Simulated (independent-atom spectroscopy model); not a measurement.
X-ray reflectivity of Ni / Al₂O₃

Calculated: specular X-ray reflectivity by Parratt recursion with Névot-Croce roughness and Henke factors; no beam divergence or background; θ is the grazing angle of incidence, not 2θ. Photon energy 10000 eV; layers from the top.

```
layer  density (g/cm³)  thickness (nm)  roughness of its top (nm)
   Ni             8.54            2.07                       0.37
Al₂O₃             3.95       substrate                       0.29
```

(θ (°), log₁₀ R): (0.100, -0.03), (0.150, -0.05), (0.200, -0.08), (0.250, -0.61), (0.300, -1.01), (0.350, -1.25), (0.400, -1.43), (0.450, -1.59), (0.500, -1.73), (0.550, -1.85), (0.600, -1.97), (0.650, -2.09), (0.700, -2.20), (0.750, -2.31), (0.800, -2.42), (0.850, -2.53), (0.900, -2.64), (0.950, -2.76), (1.000, -2.87), (1.050, -2.99), (1.100, -3.11), (1.150, -3.24), (1.200, -3.37), (1.250, -3.51), (1.300, -3.66), (1.350, -3.82), (1.400, -3.98), (1.450, -4.16), (1.500, -4.35), (1.550, -4.57), (1.600, -4.80), (1.650, -5.06), (1.700, -5.34), (1.750, -5.57), (1.800, -5.67), (1.850, -5.61), (1.900, -5.50), (1.950, -5.39), (2.000, -5.30), (2.050, -5.24), (2.100, -5.20), (2.150, -5.18), (2.200, -5.17), (2.250, -5.18), (2.300, -5.19), (2.350, -5.22), (2.400, -5.25), (2.450, -5.30), (2.500, -5.35), (2.550, -5.41), (2.600, -5.47), (2.650, -5.55), (2.700, -5.63), (2.750, -5.72), (2.800, -5.81), (2.850, -5.92), (2.900, -6.03), (2.950, -6.16), (3.000, -6.29), (3.050, -6.44)

The reflectivity stays below one half from 0.25° on. Away from its ends the grid shows 1 minimum deeper than 0.02 in log₁₀ R, and log₁₀ R is -6.4 at 3.05°.
